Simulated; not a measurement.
Cd₂TeSe:
```yaml
crystal:
  lattice:
    - [2.22303, 1.28347, 7.25909]
    - [-2.22303, 1.28347, 7.25909]
    - [0.00000, -2.56694, 7.25909]
  atoms:
    - { symbol: Cd, position: [0.00523, 0.00523, 0.00523] }
    - { symbol: Cd, position: [0.49492, 0.49492, 0.49492] }
    - { symbol: Te, position: [0.62388, 0.62388, 0.62388] }
    - { symbol: Se, position: [0.12596, 0.12596, 0.12596] }
```

Relaxed with PBEsol. Special points in fractions of this cell's reciprocal vectors: Γ (0.000, 0.000, 0.000); T (0.500, 0.500, 0.500); H2 (0.812, 0.188, 0.500); H0 (0.500, -0.188, 0.188); L (0.500, 0.000, 0.000); S0 (0.344, -0.344, 0.000); S2 (0.656, 0.000, 0.344); F (0.500, 0.000, 0.500).

Question: List the band energies nearest the Fermi level at these points for plane-wave PAW PBEsol with spin–orbit coupling.

Answer: In eV from the Fermi level; about four levels below and three above (degenerate sets whole), none deeper than 8.9 eV; points with the same levels are listed once.

| k | below | above |
|---|---|---|
| Γ | -0.25 -0.25 -0.07 -0.07 | 0.01 0.01 1.82 1.82 |
| T | -0.74 -0.74 -0.16 -0.16 | 1.17 1.17 2.12 2.12 |
| H2 | -2.04 -2.00 -1.72 -1.66 | 2.83 2.89 3.07 |
| L | -2.16 -2.16 -1.45 -1.45 | 2.57 2.57 2.95 2.95 |
| S0 | -2.08 -2.04 -1.74 -1.68 | 2.79 2.84 3.30 |
| F | -1.38 -1.38 -0.95 -0.95 | 1.47 1.47 2.33 2.33 |

Space group R3m. The first step of the workflow began from a Materials Project structure, measured or hypothetical; the Crystallography Open Database copy checked does not list it. Whether it is the stable phase at ambient conditions was not checked. The PBEsol relaxation kept the symmetry of its start; of distortions, only those at the zone centre were tested.

Potentials: the later of the program's two PAW sets.
